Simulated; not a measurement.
According to DFT-PBE+D3(BJ) with PAW potentials, ScBeNO in the trigonal phase (P3m1; Sc on 1b, Be on 1c, O on 1b, N on 1c) relaxes to a = 3.249 Å, c = 4.853 Å. Against the elements it lies at -1841 meV/atom, with no fitted shifts.

The Kohn–Sham gap is 3.11 eV (indirect). The valence maximum lies at H and the conduction minimum at Γ. The electron mass is 0.38, 0.38, 0.62 mₑ (principal values).

The bulk modulus is 140 GPa.

The start of the workflow was typed in or built on a structure type; neither database checked (COD, Materials Project) lists it. Whether it is the stable phase at ambient conditions was not checked. The PBE+D3(BJ) relaxation kept the symmetry of its start; its stability against distortions is not shown here. The run is not spin-polarised. The volume moved by -22 % from the start of the relaxation. The references are the lowest solids computed at this level, not always the standard phases (solids in place of the gases).

Potentials: the earlier of the program's two PAW sets.
